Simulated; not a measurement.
# WN, first-principles data

WN:
```cif
data_N2W2
_chemical_formula_sum 'W2 N2'
_space_group_name_H-M_alt 'P63/mmc'
_space_group_IT_number 194
_space_group_name_Hall '-P 6c 2c'
_cell_length_a 2.84762
_cell_length_b 2.84762
_cell_length_c 5.81075
_cell_angle_alpha 90.000
_cell_angle_beta 90.000
_cell_angle_gamma 120.000
loop_
_atom_site_label
_atom_site_type_symbol
_atom_site_symmetry_multiplicity
_atom_site_Wyckoff_symbol
_atom_site_fract_x
_atom_site_fract_y
_atom_site_fract_z
_atom_site_occupancy
W1 W 2 a 0.00000 0.00000 0.00000 1
N1 N 2 c 0.33333 0.66667 0.25000 1
```

Space group P6_3/mmc (No. 194), NiAs type; conventional cell a = b = 2.848 Å, c = 5.811 Å, α = β = 90.00°, γ = 120.00°.

Method: DFT-PBE with PAW potentials. Structure relaxed to zero pressure with the same functional. Other levels are named where they apply.

**Cell and energy**

* **Volume per atom**: 10.20 Å³
* **Density**: 16.10 g/cm³
* **Formation energy from the elements (no fitted shifts)**: -16 kJ/mol of atoms

**Electronic structure**

Electronic character: metallic (no gap)
Density of states at the Fermi level: 0.40 states/eV per atom (mean over ±0.08 eV)
Gap with spin–orbit coupling: none (metallic)

**Magnetism**

- Magnetic order: non-magnetic (starting moments vanished)

**Mechanics**

* **Bulk modulus (Birch–Murnaghan fit)**: 378 GPa
* **Pressure derivative B′**: 4.5

The start of the workflow was typed in or built on a structure type; neither database checked (COD, Materials Project) lists it. COD files the formula under space group No. 187, 225, so this cell is another polymorph or a model. Whether it is the stable phase at ambient conditions was not checked. Symmetry was held in the PBE relaxation; whether a distortion lowers the energy is not shown. The workflow began spin-polarised and lost its moments. The references are the lowest solids computed at this level, not always the standard phases (solids in place of the gases). Spin–orbit coupling is left out wherever it is not named.

Potentials: the earlier of the program's two PAW sets.
